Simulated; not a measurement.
# Screening candidate structures of K₃Lu₃Hg₂

Computed with DFT PBE, scalar-relativistic, plane waves, PAW. Each cell gets a short relaxation within its symmetry: 420 eV, a coarse mesh through Γ, smearing of 0.2 eV, at most 16 steps to 0.08 eV/Å and 0.8 GPa. No spin polarisation. Energies are free energies per atom, good to about 0.1 eV/atom between metallic cells, end volumes are rough, and groups of ends are read at 0.1 Å.

The candidates are structure types from databases with the species swapped and random cells on Wyckoff sites, with guessed sizes.

| # | made from | sites | V start (Å³/atom) |
| --- | --- | --- | --- |
| 1 | K3Ag3As2 cell (R-3m) | K 6c, 3b; Lu 9e; Hg 6c | 29.7 |
| 2 | random sites (P6/mmm) | K 2c, 1a; Lu 3g; Hg 2e | 36.0 |
| 3 | random sites (R-3m) | K 3a, 6c; Lu 9e; Hg 6c | 33.5 |
| 4 | random sites (R-3m) | K 9d; Lu 9e; Hg 6c | 35.4 |
| 5 | random sites (P-3m1) | K 3e; Lu 1b, 2d; Hg 2c | 28.4 |
| 6 | Li3Ag3Ge2 cell (Pmmm) | K 1d, 1e, 1g; Lu 2t, 1b; Hg 2q | 28.6 |
| 7 | random sites (P6mm) | K 3c; Lu 3c; Hg 2b | 31.0 |
| 8 | random sites (P-6m2) | K 2g, 1c; Lu 1b, 1f, 1e; Hg 1a, 1d | 33.5 |
| 9 | random sites (Pm-3m) | K 3d; Lu 3c; Hg 1b, 1a | 31.4 |
| 10 | random sites (R-3m) | K 9e; Lu 9d; Hg 3b, 3a | 29.2 |
| 11 | random sites (I4/mmm) | K 4d, 2b; Lu 4c, 2a; Hg 4e | 30.2 |
| 12 | Sm2In3Sn3 cell (Pmmm) | K 2t, 1g; Lu 1e, 1d, 1b; Hg 2q | 28.0 |
| 13 | random sites (Pm-3m) | K 3c; Lu 3d; Hg 1b, 1a | 28.0 |
| 14 | random sites (P-62m) | K 3g; Lu 1b, 2c; Hg 2e | 35.7 |
| 15 | random sites (I4/mmm) | K 2a, 4c; Lu 2b, 4e; Hg 4d | 33.3 |
| 16 | random sites (I4/mmm) | K 4e, 2a; Lu 4d, 2b; Hg 4c | 33.9 |
| 17 | random sites (P-3m1) | K 2d, 1b; Lu 2c, 1a; Hg 2d | 32.3 |
| 18 | Ce2Pd3Rh3 cell (Pmmm) | K 1e, 1d, 1b; Lu 2t, 1g; Hg 2q | 28.0 |
| 19 | Mn3Fe3Ge2 cell (P-6m2) | K 3j; Lu 3k; Hg 1b, 1e | 25.2 |
| 20 | random sites (P4mm) | K 1a, 2c; Lu 2c, 1a; Hg 2c | 34.6 |
| 21 | random sites (P4/mmm) | K 2f, 1b; Lu 2e, 1d; Hg 1a, 1c | 32.8 |
| 22 | random sites (R-3m) | K 9d; Lu 3b, 6c; Hg 6c | 32.5 |

Problem. What does the screen give?

Solution. The lowest end has space group R-3m (No. 166) and 39.8 Å³/atom; only candidate 1 reaches it. 

```tsv
#	E start (eV/atom)	E end (eV/atom)	end group	V end (Å³/atom)	finished	same end as
1	0.44	0.00	R-3m	39.8	yes	-
10	0.09	0.06	R-3m	32.2	yes	-
19	0.33	0.06	P-6m2	32.0	yes	-
4	0.18	0.10	R-3m	39.2	yes	-
6	0.28	0.13	Pmmm	32.3	yes	-
18	0.31	0.15	Pmmm	33.6	yes	6
20	0.76	0.19	P4mm	46.9	yes	-
12	0.28	0.19	Pmmm	33.0	yes	-
2	0.85	0.21	P6/mmm	38.6	yes	-
5	1.23	0.27	P6/mmm	37.1	yes	-
7	1.63	0.33	P6mm	45.8	yes	-
8	0.97	0.33	P-6m2	48.4	yes	-
17	1.10	0.34	P-3m1	35.2	stopped early	-
11	1.10	0.36	I4/mmm	44.2	yes	-
15	0.74	0.40	I4/mmm	36.0	yes	-
21	0.60	0.45	P4/mmm	39.8	yes	-
16	0.54	0.46	I4/mmm	35.1	yes	-
3	0.92	0.51	R-3m	55.0	yes	-
9	0.67	0.61	Pm-3m	37.0	yes	-
13	0.78	0.61	Pm-3m	35.6	yes	9
22	1.89	0.61	R-3m	41.4	yes	-
14	1.44	0.68	P6/mmm	41.9	yes	-
```

Energies count from the lowest end; groups are read at 0.1 Å. Cells stopped early, at the step cap or the time limit, are upper bounds. Ends are matched loosely, so a merged end can be a slightly distorted copy, and ends listed apart can be strained forms of one structure.

These runs have no spin–orbit coupling, which can matter for Hg. The runs shown took about 71 CPU minutes on Arm Neoverse V1, a shared host. Some structure types and database cells were kept out of the candidates from the start, so a known form may be missing.
